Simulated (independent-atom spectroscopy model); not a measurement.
X-ray reflectivity of WO₃ / In₂O₃ / InP

Model calculation of the specular X-ray reflectivity by Parratt recursion with Névot-Croce roughness and Henke factors; no beam divergence or background; θ is the grazing angle of incidence, not 2θ. Photon energy 8047.8 eV; layers from the top.

```
layer  density (g/cm³)  thickness (nm)  roughness of its top (nm)
  WO₃             6.86            3.31                       0.96
In₂O₃             6.52            6.91                       0.68
  InP             4.81       substrate                       0.91
```

```tsv
θ (°)	log₁₀ R
0.1	-0.02
0.15	-0.03
0.2	-0.05
0.25	-0.07
0.3	-0.16
0.35	-0.44
0.4	-0.80
0.45	-1.26
0.5	-1.82
0.55	-2.33
0.6	-2.47
0.65	-2.46
0.7	-2.53
0.75	-2.71
0.8	-2.98
0.85	-3.36
0.9	-3.77
0.95	-3.97
1	-3.91
1.05	-3.87
1.1	-3.92
1.15	-4.07
1.2	-4.31
1.25	-4.63
1.3	-4.99
1.35	-5.21
1.4	-5.22
1.45	-5.20
1.5	-5.24
1.55	-5.37
1.6	-5.59
1.65	-5.89
1.7	-6.29
1.75	-6.74
1.8	-7.01
1.85	-7.01
1.9	-7.02
1.95	-7.12
2	-7.34
2.05	-7.69
2.1	-8.23
```

The reflectivity stays below one half from 0.35° on. Away from its ends the grid shows 2 minima deeper than 0.02 in log₁₀ R, and log₁₀ R is -8.2 at 2.1°.
